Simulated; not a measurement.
Input file for the program:

Input:
```yaml
crystal:
  lattice:
    - [0.0, 5.1676893993, 5.1676893993]
    - [5.1676893993, 0.0, 5.1676893993]
    - [5.1676893993, 5.1676893993, 0.0]
  atoms:
    - { symbol: Ta, position: [0.8975337466, 0.3073987602, 0.8975337466] }
    - { symbol: Ta, position: [0.8975337466, 0.8975337466, 0.3073987602] }
    - { symbol: Ta, position: [0.3073987602, 0.8975337466, 0.8975337466] }
    - { symbol: Ta, position: [0.8975337466, 0.8975337466, 0.8975337466] }
    - { symbol: Ga, position: [0.5, 0.5, 0.5] }
    - { symbol: Se, position: [0.1368000296, 0.5895999113, 0.1368000296] }
    - { symbol: Se, position: [0.1368000296, 0.1368000296, 0.5895999113] }
    - { symbol: Se, position: [0.5895999113, 0.1368000296, 0.1368000296] }
    - { symbol: Se, position: [0.1368000296, 0.1368000296, 0.1368000296] }
    - { symbol: Se, position: [0.6359388133, 0.09218356, 0.6359388133] }
    - { symbol: Se, position: [0.6359388133, 0.6359388133, 0.09218356] }
    - { symbol: Se, position: [0.09218356, 0.6359388133, 0.6359388133] }
    - { symbol: Se, position: [0.6359388133, 0.6359388133, 0.6359388133] }
kpoints:
  mp_grid: { grid: [7, 7, 7] }
basis: { xc_grid: 2 }
hamiltonian:
  xc: pbesol
  pseudopotentials: { kind: paw }
scf:
  occupations: { method: gaussian, width: 0.05 }
relax:
  f_tol: 0.002
  max_steps: 60
  cell: { stress_tol: 0.008 }
output: { eigenvalues: true }
```

Output (shortened):

```
Pseudopotential: Ta, paw, valence charge 13
Pseudopotential: Ga, paw, valence charge 13
Pseudopotential: Se, paw, valence charge 16
Functional definition: PBEsol
Crystal: 13 atoms, lattice volume = 276.006 Å³
Basis set: ecut = 420 eV, 5329 PW (Γ), exchange–correlation on 100×100×100 points (8 copies of the dense FFT grid, shifted against one another)
Bands: 116, of which v1, the nominal top of the filled ones, is band 97 counted from 1 (96 counted from 0)
Symmetry: 24 space group operations
Space group: F-43m (ITA 216), of the structure as read, at distance tolerance 6.5e-5 Å
k-points: 20 of 343 (time reversal used)
SCF 1 converged in 8 iterations: F = -86372.946867 eV  dr2 = 8.57e-9
relax step   1: F+E_penalty+E_count = -86372.94686740 eV  Δ(F+E_penalty+E_count) = +0.000e0 eV  max|allowed force component| = 1.883e-2 eV/Å  Δτ_max = 0.0000 Å  P = -0.016 GPa  Ω = 276.006 Å³  (8 SCF iters, dr2 threshold 1.00e-7 eV, accepted)
Crystal: 13 atoms, lattice volume = 276.856 Å³
SCF 2 converged in 8 iterations: F = -86372.944225 eV  dr2 = 3.54e-9
relax step   2: F+E_penalty+E_count = -86372.94422465 eV  Δ(F+E_penalty+E_count) = +2.643e-3 eV  max|allowed force component| = 7.050e-2 eV/Å  Δτ_max = 0.0094 Å  P = -0.186 GPa  Ω = 276.856 Å³  energy of the carried Pulay correction = -1.647e-4 eV  (8 SCF …
Crystal: 13 atoms, lattice volume = 275.770 Å³
SCF 3 converged in 11 iterations: F = -86372.946869 eV  dr2 = 7.22e-13
relax step   3: F+E_penalty+E_count = -86372.94686934 eV  Δ(F+E_penalty+E_count) = -1.933e-6 eV  max|allowed force component| = 2.529e-2 eV/Å  Δτ_max = 0.0037 Å  P = +0.188 GPa  Ω = 275.770 Å³  energy of the carried Pulay correction = +4.597e-5 eV  (11 SCF …
Crystal: 13 atoms, lattice volume = 276.053 Å³
SCF 4 converged in 10 iterations: F = -86372.947130 eV  dr2 = 5.11e-13
relax step   4: F+E_penalty+E_count = -86372.94712956 eV  Δ(F+E_penalty+E_count) = -2.622e-4 eV  max|allowed force component| = 3.964e-3 eV/Å  Δτ_max = 0.0019 Å  P = +0.001 GPa  Ω = 276.053 Å³  energy of the carried Pulay correction = -9.052e-6 eV  (10 SCF iters, accepted)
Crystal: 13 atoms, lattice volume = 276.063 Å³
SCF 5 converged in 6 iterations: F = -86372.947137 eV  dr2 = 4.02e-10
relax step   5: F+E_penalty+E_count = -86372.94713749 eV  Δ(F+E_penalty+E_count) = -7.934e-6 eV  max|allowed force component| = 1.988e-3 eV/Å  Δτ_max = 0.0007 Å  P = +0.014 GPa  Ω = 276.063 Å³  energy of the carried Pulay correction = -1.103e-5 eV  (6 SCF …
Crystal: 13 atoms, lattice volume = 276.088 Å³
SCF 6 converged in 5 iterations: F = -86372.947135 eV  dr2 = 3.65e-10
relax step   6: F+E_penalty+E_count = -86372.94713456 eV  Δ(F+E_penalty+E_count) = +2.931e-6 eV  max|allowed force component| = 1.402e-5 eV/Å  Δτ_max = 0.0001 Å  P = +0.000 GPa  Ω = 276.088 Å³  energy of the carried Pulay correction = -1.578e-5 eV  (5 SCF …
Crystal: 13 atoms, lattice volume = 276.088 Å³
SCF 7 converged in 5 iterations: F = -86372.947162 eV  dr2 = 1.65e-12
relax step   7: F+E_penalty+E_count = -86372.94716195 eV  Δ(F+E_penalty+E_count) = -2.738e-5 eV  max|allowed force component| = 1.169e-5 eV/Å  Δτ_max = 0.0000 Å  P = +0.000 GPa  Ω = 276.088 Å³  stress off target by 2.95e-5 GPa  SCF on the basis re-selected at …
SCF converged after 5 iterations
Stability not checked: this state was not tested for a lower state beside it, because too few of the mixer's solves of this state at the end of the SCF gave a …
Free energy (F): -86372.947162 eV
Harris-Foulkes:  -86372.947162 eV  (|F-HF|=1.46e-11)
Internal energy: -86372.935653 eV  (E = F + TS)
E sigma→0 (E₀):  -86372.941407 eV
Entropy (-TS):   -0.011509 eV (-0.885 meV/atom)
Fermi energy:    12.109711 eV
--- Per-component energies (eV) ---
  E_band       = -3480.996319
  E_kinetic    = 2538.676155
  E_local      = -23610.885589  (includes V_loc(G=0)·N_el)
  E_nonlocal   = -4245.182888
  E_hartree    = 11316.433412
  E_xc         = -1767.525325
  E_vxc        = -1664.116336  (∫ρ·V_xc dr)
  E_paw        = -49984.212222  (= ΣΔE_a)
  E_vpaw       = 867.649734  (= ΣTr[D̂ρ^β])
  E_aug_tail   = -0.004238  (compensation charges beyond the density's cutoff)
  E_ewald      = -20630.020126
  E_core_change = 9.785167  (= ΣΔE_core)
  E_smearing   = -0.011509  (= −TS)
  E_closure    = 0.000000  (closes the sum)
  Σ components = -86372.947162   (vs F -86372.947162, Δ=0.00e0)
--- Forces (eV/Å), atoms counted from 1 ---
  atom   1  Ta     0.00000828    -0.00000828     0.00000828
  atom   2  Ta     0.00000828     0.00000828    -0.00000828
  atom   3  Ta    -0.00000828     0.00000828     0.00000828
  atom   4  Ta    -0.00000828    -0.00000828    -0.00000828
  atom   5  Ga     0.00000000     0.00000000     0.00000000
  atom   6  Se    -0.00001169     0.00001169    -0.00001169
  atom   7  Se    -0.00001169    -0.00001169     0.00001169
  atom   8  Se     0.00001169    -0.00001169    -0.00001169
  atom   9  Se     0.00001169     0.00001169     0.00001169
  atom  10  Se    -0.00000710     0.00000710    -0.00000710
  atom  11  Se    -0.00000710    -0.00000710     0.00000710
  atom  12  Se     0.00000710    -0.00000710    -0.00000710
  atom  13  Se     0.00000710     0.00000710     0.00000710
  max |Σ_I F_I| component: 5.74e-17 eV/Å
--- Stress (GPa, compression-positive) ---
        0.000030       0.000000       0.000000
        0.000000       0.000030       0.000000
        0.000000       0.000000       0.000030
  P = ⅓ Tr σ = 0.0000 GPa (0.000 kbar)
--- Band table (eV; the first three rows and the last of 20) ---
  k-point 0: bands = ["-56.3001", "-56.2712", "-56.2712", "-56.2712", "-36.1773", "-36.1757", "-36.1757", "-36.1757", "-36.1507", "-36.1507", "-36.1506", "-36.1506", "-36.1506", "-36.1488", "-36.1488", "-36.1488", "-36.0771", "-36.0771", "-36.0771", …
  k-point 1: bands = ["-56.3001", "-56.2712", "-56.2712", "-56.2712", "-36.1773", "-36.1757", "-36.1757", "-36.1757", "-36.1507", "-36.1507", "-36.1506", "-36.1506", "-36.1506", "-36.1488", "-36.1488", "-36.1488", "-36.0771", "-36.0771", "-36.0771", …
  k-point 2: bands = ["-56.3001", "-56.2713", "-56.2712", "-56.2712", "-36.1772", "-36.1758", "-36.1757", "-36.1757", "-36.1507", "-36.1507", "-36.1506", "-36.1505", "-36.1505", "-36.1489", "-36.1489", "-36.1488", "-36.0771", "-36.0771", "-36.0771", …
  k-point 19: bands = ["-56.3000", "-56.2713", "-56.2712", "-56.2712", "-36.1771", "-36.1759", "-36.1757", "-36.1757", "-36.1507", "-36.1506", "-36.1506", "-36.1505", "-36.1505", "-36.1490", "-36.1489", "-36.1489", "-36.0771", "-36.0771", "-36.0771", …
--- Relaxed structure (6 steps of the walk, 4 accepted, 1 SCFs on fresh bases) ---
  F+E_penalty+E_count = -86372.94716195 eV   max|allowed force component| = 1.169e-5 eV/Å   (the final SCF, on the basis selected at the relaxed cell)
  cell:  # Å, volume = 276.0877 Å³
    - [0.0, 5.168196625665379, 5.168196625665379]
    - [5.168196625665379, 0.0, 5.168196625665379]
    - [5.168196625665379, 5.168196625665379, 0.0]
  atoms:
    - { symbol: Ta, position: [0.8974342445883016, 0.3076972662350962, 0.8974342445883016] }
    - { symbol: Ta, position: [0.8974342445883016, 0.8974342445883016, 0.3076972662350962] }
    - { symbol: Ta, position: [0.3076972662350962, 0.8974342445883016, 0.8974342445883016] }
    - { symbol: Ta, position: [0.8974342445883016, 0.8974342445883016, 0.8974342445883016] }
    - { symbol: Ga, position: [0.5000000000000001, 0.5000000000000001, 0.5000000000000001] }
    - { symbol: Se, position: [0.13666403771516086, 0.5900078868545177, 0.13666403771516084] }
    - { symbol: Se, position: [0.13666403771516086, 0.13666403771516086, 0.5900078868545177] }
    - { symbol: Se, position: [0.5900078868545177, 0.13666403771516086, 0.13666403771516084] }
    - { symbol: Se, position: [0.13666403771516086, 0.13666403771516086, 0.13666403771516086] }
    - { symbol: Se, position: [0.635885517918441, 0.0923434462446775, 0.6358855179184411] }
    - { symbol: Se, position: [0.635885517918441, 0.635885517918441, 0.0923434462446775] }
    - { symbol: Se, position: [0.0923434462446775, 0.635885517918441, 0.6358855179184411] }
    - { symbol: Se, position: [0.635885517918441, 0.635885517918441, 0.635885517918441] }
```

Cost: around 7 core-minutes (rough) on shared cores.

The workflow started from a Materials Project entry (that database holds measured and hypothetical structures alike); the Crystallography Open Database files this formula in space group No. 216, but the cells were not matched. Whether it is the stable phase at ambient conditions was not checked. The cell was relaxed with PBEsol under the symmetry of its start; whether a distortion lowers the energy is not shown. No spin polarisation was allowed. Scalar-relativistic: spin–orbit coupling is off unless named, which matters more the heavier the elements.

Potentials: the later of the program's two PAW sets.

The program is a plane-wave DFT code.
